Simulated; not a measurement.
An input:

Input:
```yaml
crystal:
  lattice:
    - [0.0, 2.7163666572, 2.7163666572]
    - [2.7163666572, 0.0, 2.7163666572]
    - [2.7163666572, 2.7163666572, 0.0]
  atoms:
    - { symbol: Rh, position: [0.0, 0.0, 0.0] }
    - { symbol: Rh, position: [0.25, 0.25, 0.25] }
kpoints:
  mp_grid: { grid: [13, 13, 13] }
  band_path:
    path:
      - [[0.0, 0.0, 0.0], [0.5, 0.0, 0.5], [0.625, 0.25, 0.625]]  # Γ-X-U
      - [[0.375, 0.375, 0.75], [0.0, 0.0, 0.0], [0.5, 0.5, 0.5], [0.5, 0.25, 0.75], [0.5, 0.0, 0.5]]  # K-Γ-L-W-X
    npoints: 18
basis: { xc_grid: 2 }
hamiltonian:
  xc: pbesol
  pseudopotentials: { paw: { folder: ./paw }, kind: paw }
scf:
  n_extra_bands: 8
  convergence: { dr2_threshold: 0.0000000001 }
  occupations: { method: gaussian, width: 0.1 }
checkpoint: { write: metal.run }
output:
  forces: true
  stress: true
  eigenvalues: true
  cutoff_correction: 700 eV
  dos:
    e_range: [-15.0, 12.0]
    de: 0.05
    nscf_kmesh: { grid: [20, 20, 20] }
    projected: { site_lists: { cell: [Rh] } }
```

### Question
How many symmetry operations and irreducible k-points will the run report?

### Answer
48 operations, 84 of 2197 k-points.

### Question
With a cutoff of 420 eV, how many plane waves at Γ?

### Answer
749.

It took about 30 core-seconds (a rough figure) on shared server cores.

Space group Fd-3m (diamond). The start of the workflow was typed in or built on a structure type; neither database checked (COD, Materials Project) lists it. It is not the phase usual at ambient conditions (space group No. 225). The PBEsol relaxation kept the symmetry of its start. At this level the phase is mechanically unstable. No spin polarisation was allowed.

Potentials: the earlier of the program's two PAW sets. The files were generated under PBE; for other functionals the program regenerates the frozen cores, and for LDA and PBEsol the local potential too.

The program is a plane-wave DFT code.
